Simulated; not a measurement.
Given:

Relaxed LiTaO3 (LiNbO3 type, space group R3c):

```
LiTaO3
1.0
    2.59549     1.49851     4.63811
   -2.59549     1.49851     4.63811
    0.00000    -2.99701     4.63811
Li Ta O
2 2 6
Cartesian
  0.00000   0.00000   9.82222
  0.00000   0.00000   2.86505
  0.00000   0.00000  13.74624
  0.00000   0.00000   6.78907
 -0.63146   1.45702   8.14400
  1.57755  -0.18165   8.14400
 -0.94609  -1.27537   8.14400
  1.01794   1.31685   5.82494
  0.63146  -1.53999   5.82494
 -1.64940   0.22314   5.82494
```

The atoms are displaced by Q × the pattern below (from a DFPT mode at Γ, largest move 1; Q in Å), at fixed cell.

```
atom       x       y       z
----  ------  ------  ------
Li1    0.000   0.000   1.000
Li2    0.000   0.000   1.000
Ta3    0.000   0.000   0.212
Ta4    0.000   0.000   0.212
O5     0.048   0.258  -0.944
O6     0.199  -0.170  -0.944
O7    -0.247  -0.088  -0.944
O8    -0.199  -0.170  -0.944
O9    -0.048   0.258  -0.944
O10    0.247  -0.088  -0.944
```

Computed with PBE (plane waves to 420 eV, PAW, scalar-relativistic). k mesh 8×8×8 (Γ-centred), Fermi-Dirac smearing 0.05 eV. Energies are smeared free energies. LiTaO3 is run without spin polarisation. LiTaO3 was relaxed with its symmetry unable to fall. Spin-orbit coupling is left out, though Ta is heavy. The PAW data are the program's earlier set. ΔE is measured from the undisplaced structure.

The scan covers Q from -0.280 to 0.280 Å in 13 points.

### Question
Is the energy the same for displacements of ±0.280 Å, and if not, which side lies higher?

### Answer
Not even: the negative side lies higher at ±0.280 Å.

### Question
What is the energy change at Q = 0.280 Å?

### Answer
235 meV/cell.

### Question
What harmonic wavenumber does the curvature at Q = 0 give?

### Answer
198 cm⁻¹.

(A displaced cell: forces are minus the slopes of the energy, force constants its curvatures, and phonons follow from these.)
